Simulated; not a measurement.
Level: r2SCAN, no spin polarisation; 500 eV; 6×6×6 Γ-centred mesh; cold occupations (width 0.0154 eV); the program, fixed geometry.

Computed maps in the lattice plane spanned by b (left to right, 5.03 Å, 15 points from zero) and c (bottom to top, 5.03 Å, 15 points from zero), 60° apart, at height 0.127 along a. The fields are smooth PAW ones with compensation charges, not the true ones near nuclei.

Valence density. Digits on a logarithmic scale: 0 up to 0.03 e/Å³, each further digit a factor of 1.6, 9 from 1.3 e/Å³ up:
```
987775323577789
987544211244578
998532211122357
999752111111247
999974212221247
899995211221125
699996311121113
357886321111112
334554333221223
664333466542245
998533589975347
999953589997557
999984479999877
999996359999988
999996336899999
```

Task: The cell is CdClO4. Which atoms lie within 0.2 Å of this plane, and where (fractions of b and c)?

Result: O at (0.13, 0.13), O at (0.13, 0.62), O at (0.62, 0.13). The whole cell:
```
CELL_PARAMETERS angstrom
0.00000 3.55914 3.55914
3.55914 0.00000 3.55914
3.55914 3.55914 0.00000
ATOMIC_POSITIONS crystal
Cd 0.50000 0.50000 0.50000
Cl 0.00000 0.00000 0.00000
O 0.12700 0.12700 0.12700
O 0.61900 0.12700 0.12700
O 0.12700 0.12700 0.61900
O 0.12700 0.61900 0.12700
```

Origin: a known structure type with other elements, at an estimated volume, so it need not be a known compound. Caveats: many states at the Fermi level without spin polarisation, so a magnetic state may lie lower; atoms or cell far from equilibrium.

Cost: the run behind this (6 atoms in its input) needed 20 s of wall time on 2 threads (processor not recorded). Command: `dft run input.yaml --threads 2 --pin off --max-ram 5120MiB --backend cpu --events-out ev --progress --plain --runs-dir out`. The program was a development build.
